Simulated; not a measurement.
TiO2:
```cif
data_O4Ti2
_chemical_formula_sum 'Ti2 O4'
_space_group_name_H-M_alt 'P42/mnm'
_space_group_IT_number 136
_space_group_name_Hall '-P 4n 2n'
_cell_length_a 4.59117
_cell_length_b 4.59117
_cell_length_c 2.93906
_cell_angle_alpha 90.000
_cell_angle_beta 90.000
_cell_angle_gamma 90.000
loop_
_atom_site_label
_atom_site_type_symbol
_atom_site_symmetry_multiplicity
_atom_site_Wyckoff_symbol
_atom_site_fract_x
_atom_site_fract_y
_atom_site_fract_z
_atom_site_occupancy
Ti1 Ti 2 a 0.00000 0.00000 0.00000 1
O1 O 4 f 0.30444 0.30444 0.00000 1
```

Relaxed at zero pressure with plane-wave PAW PBEsol.

Task: The volume is raised by 6 % and shape and atoms relax at that volume. What pressure results, and how do the axes share the change?

Result: -11.0 GPa; a 2.5 %, b 2.5 %, c 0.9 %; the energy rises by 23 meV/atom.

Task: The gap sampled on the k-mesh is 1.87 eV before. And after?

Result: 1.88 eV.

Task: Give the new structure.

Result: 
Space group P4₂/mnm (No. 136); a = b = 4.7058 Å, c = 2.9655 Å, α = β = γ = 90.00°

```csv
atom,site,symmetry,x,y,z
Ti,2a,m.mm,0.0000,0.0000,0.0000
O,4f,m.2m,0.3072,0.3072,0.0000
```

The phase is kept; no other phase was compared at this pressure.

Space group P4_2/mnm (rutile). Symmetry was held in the PBEsol relaxation. No spin polarisation was allowed.

Potentials: the later of the program's two PAW sets.
